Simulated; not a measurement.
Input:

Input:
```yaml
crystal:
  lattice:
    - [2.9991463588, 0.0, 0.0]
    - [-1.4995731794, 2.623572663, 0.0]
    - [0.0, 0.0, 35.0]
  periodic: [true, true, false]
  atoms:
    - { symbol: O, position: [0.3333333333, 0.6666666667, 0.4367717353] }
    - { symbol: Ti, position: [0.6666666667, 0.3333333333, 0.4626666325] }
    - { symbol: C, position: [0.0, 0.0, 0.5] }
    - { symbol: Ti, position: [0.3333333333, 0.6666666667, 0.5373333675] }
    - { symbol: O, position: [0.6666666667, 0.3333333333, 0.5632282647] }
kpoints:
  mp_grid: { grid: [12, 12, 1] }
basis: { xc_grid: 2 }
hamiltonian:
  xc: pbe
  pseudopotentials: { kind: paw }
scf:
  occupations: { method: gaussian, width: 0.005 }
relax:
  f_tol: 0.005
  max_steps: 150
output:
  eigenvalues: true
  stress: true
  write_potential: true
  volumetric_format: []
```

Output (shortened):

```
WARN output.stress: scf.convergence.dr2_threshold = 2.5e-8 eV (the default of a walk held to its f_tol) is looser than the 5e-10 eV advised for a printed …
Relaxation: its limit of steps is 150 (relax.max_steps)
Pseudopotentials: kind: paw
Pseudopotential: O, paw, valence charge 6
Pseudopotential: Ti, paw, valence charge 12
Pseudopotential: C, paw, valence charge 4
Functional definition: PBE
Crystal: 5 atoms, lattice volume = 275.397 Å³
Basis set: ecut = 420 eV, 5253 PW (Γ), exchange–correlation on 48×48×480 points (8 copies of the dense FFT grid, shifted against one another)
Bands: 25, of which v1, the nominal top of the filled ones, is band 20 counted from 1 (19 counted from 0)
Symmetry: 4 space group operations
Space group: C2/m (ITA 12), of the structure as read, at distance tolerance 6.5e-5 Å
k-points: 43 of 144
Initial wavefunctions: pseudopotential atomic-orbital guess
Eigensolver: davidson
Functional: x = pbe(κ = 0.804, μ = 0.2195149727645171), c = pbe(β = 0.06672455060314922)
all-band conjugate gradients solve this SCF's bands
SCF 1 converged in 9 iterations: F = -6390.412137 eV  dr2 = 9.70e-9
relax step   1: F+E_penalty+E_count = -6390.41213672 eV  Δ(F+E_penalty+E_count) = +0.000e0 eV  max|allowed force component| = 1.211e-1 eV/Å  Δτ_max = 0.0000 Å  (9 SCF iters, dr2 threshold 6.25e-7 eV, accepted)
density extrapolation: transplant  |δρ|_rms = 2.943e-2 e/Å³  SAD shift = 7.879e-3 e/Å³
Crystal: 5 atoms, lattice volume = 275.397 Å³
Initial density: handed on by an earlier stage of this run
Initial wavefunctions: those handed on with the density
SCF 2 converged in 6 iterations: F = -6390.413170 eV  dr2 = 1.02e-7
relax step   2: F+E_penalty+E_count = -6390.41317030 eV  Δ(F+E_penalty+E_count) = -1.034e-3 eV  max|allowed force component| = 5.818e-2 eV/Å  Δτ_max = 0.0097 Å  (6 SCF iters, dr2 threshold 9.17e-7 eV, accepted)
density extrapolation: transplant  |δρ|_rms = 2.937e-2 e/Å³  SAD shift = 1.858e-3 e/Å³
Crystal: 5 atoms, lattice volume = 275.397 Å³
SCF 3 converged in 6 iterations: F = -6390.413390 eV  dr2 = 7.27e-9
relax step   3: F+E_penalty+E_count = -6390.41338984 eV  Δ(F+E_penalty+E_count) = -2.195e-4 eV  max|allowed force component| = 3.726e-2 eV/Å  Δτ_max = 0.0015 Å  (6 SCF iters, dr2 threshold 2.12e-7 eV, accepted)
density extrapolation: transplant  |δρ|_rms = 2.936e-2 e/Å³  SAD shift = 2.043e-3 e/Å³
Crystal: 5 atoms, lattice volume = 275.397 Å³
SCF 4 converged in 4 iterations: F = -6390.413514 eV  dr2 = 2.34e-7
relax step   4: F+E_penalty+E_count = -6390.41351393 eV  Δ(F+E_penalty+E_count) = -1.241e-4 eV  max|allowed force component| = 2.336e-2 eV/Å  Δτ_max = 0.0017 Å  (4 SCF iters, dr2 threshold 3.20e-7 eV, accepted)
density extrapolation: transplant  |δρ|_rms = 2.936e-2 e/Å³  SAD shift = 6.519e-3 e/Å³
Crystal: 5 atoms, lattice volume = 275.397 Å³
SCF 5 converged in 6 iterations: F = -6390.413648 eV  dr2 = 6.00e-8
relax step   5: F+E_penalty+E_count = -6390.41364826 eV  Δ(F+E_penalty+E_count) = -1.343e-4 eV  max|allowed force component| = 1.051e-3 eV/Å  Δτ_max = 0.0058 Å  (6 SCF iters, dr2 threshold 2.14e-7 eV, accepted)
Crystal: 5 atoms, lattice volume = 275.397 Å³
SCF 6 converged in 3 iterations: F = -6390.413648 eV  dr2 = 2.21e-9
relax step   6: F+E_penalty+E_count = -6390.41364830 eV  Δ(F+E_penalty+E_count) = -4.278e-8 eV  max|allowed force component| = 1.063e-3 eV/Å  Δτ_max = 0.0000 Å  (3 SCF iters, accepted)
SCF converged after 3 iterations
Stability not checked: this state was not tested for a lower state beside it, because too few of the mixer's solves of this state at the end of the SCF gave a …
Free energy (F): -6390.413648 eV
Harris-Foulkes:  -6390.413648 eV  (|F-HF|=1.69e-9)
Internal energy: -6390.413648 eV  (E = F + TS)
E sigma→0 (E₀):  -6390.413648 eV
Fermi energy:    -5.669576 eV
--- Per-component energies (eV) ---
  E_band       = -1036.099827
  E_kinetic    = 985.332001
  E_local      = -128468.694389  (includes V_loc(G=0)·N_el)
  E_nonlocal   = 130.555035
  E_hartree    = 63612.757941
  E_xc         = -393.591660
  E_vxc        = -495.805188  (∫ρ·V_xc dr)
  E_paw        = -2506.096411  (= ΣΔE_a)
  E_vpaw       = -413.004753  (= ΣTr[D̂ρ^β])
  E_aug_tail   = 0.005236  (compensation charges beyond the density's cutoff)
  E_ewald      = 60249.318599
  E_smearing   =  0.000000  (= −TS)
  E_closure    = 0.000000  (closes the sum)
  Σ components = -6390.413648   (vs F -6390.413648, Δ=0.00e0)
--- Forces (eV/Å), atoms counted from 1 ---
  atom   1  O      0.00000000    -0.00028295     0.00033194
  atom   2  Ti     0.00000000    -0.00106326     0.00067477
  atom   3  C      0.00000000     0.00000000     0.00000000
  atom   4  Ti     0.00000000     0.00106326    -0.00067477
  atom   5  O      0.00000000     0.00028295    -0.00033194
  max |Σ_I F_I| component: 1.08e-19 eV/Å
--- 2D stress c σ (N/m, compression-positive) ---
        2.768933       0.000000       0.000000
        0.000000       0.818188       0.000000
        0.000000       0.000000       0.000000
  P = ½ c Tr σ = 1.7936 N/m
  The stress holds the Pulay correction. Without it, at fixed plane waves: P = 1.4280 N/m
  The stress includes an estimate of the error left by incomplete SCF convergence (largest component 0.0001 N/m; it does not cover the PAW one-centre terms).
--- Band table (eV; the first three rows and the last of 43) ---
  k-point 0: bands = ["-63.4922", "-63.4662", "-39.8551", "-39.6599", "-39.5417", "-39.5305", "-39.5253", "-39.5161", "-24.7237", "-24.6425", "-16.9176", "-11.7355", "-10.8796", "-10.8161", "-10.5311", "-10.4684", "-10.3419", "-6.9745", "-5.8305", "-5.7918", …
  k-point 1: bands = ["-63.4877", "-63.4625", "-39.8452", "-39.6650", "-39.5690", "-39.5583", "-39.5387", "-39.5212", "-24.6811", "-24.6086", "-16.8814", "-11.6561", "-10.9761", "-10.7611", "-10.6779", "-10.4338", "-10.1657", "-6.8669", "-6.5819", "-6.2489", …
  k-point 2: bands = ["-63.4754", "-63.4525", "-39.8176", "-39.7107", "-39.6553", "-39.6034", "-39.5600", "-39.5361", "-24.5706", "-24.5197", "-16.7604", "-11.4998", "-11.0635", "-10.9135", "-10.6179", "-10.3472", "-9.8594", "-7.7537", "-6.8485", "-6.8056", …
  k-point 42: bands = ["-63.4198", "-63.4109", "-39.9555", "-39.9532", "-39.7448", "-39.7136", "-39.6800", "-39.5990", "-24.1991", "-24.1976", "-15.7161", "-11.3343", "-11.2852", "-10.7973", "-10.4332", "-10.1685", "-9.9230", "-8.6650", "-8.6315", "-8.2922", …
  band table: 25 of 25 bands, residual norms ≤ 1.0e-3 eV
--- Relaxed structure (6 steps of the walk, 6 accepted, 0 SCFs on fresh bases) ---
  F+E_penalty+E_count = -6390.41364830 eV   max|allowed force component| = 1.063e-3 eV/Å
  cell:  # Å, volume = 275.3967 Å³
    - [2.9991463588, 0.0, 0.0]
    - [-1.4995731794, 2.623572663, 0.0]
    - [0.0, 0.0, 35.0]
  atoms:
    - { symbol: O, position: [0.3334984173379377, 0.6669968346758756, 0.43650291931148383] }
    - { symbol: Ti, position: [0.6650708271256982, 0.33014165425139613, 0.46260660553889654] }
    - { symbol: C, position: [0.0, 0.0, 0.5] }
    - { symbol: Ti, position: [0.3349291728743019, 0.6698583457486039, 0.5373933944611037] }
    - { symbol: O, position: [0.6665015826620624, 0.33300316532412444, 0.5634970806885162] }
```

Cost: very roughly 2.4 core-minutes on shared cores.

This run is a variant of the relaxed cell: strain -1 % along x, +0 % along y, atoms relaxed.

The layer was typed in or built on a layer type; whether it exists free-standing was not checked. The strained cell keeps its size and symmetry.

Potentials: the later of the program's two PAW sets.

The program is a plane-wave DFT code.
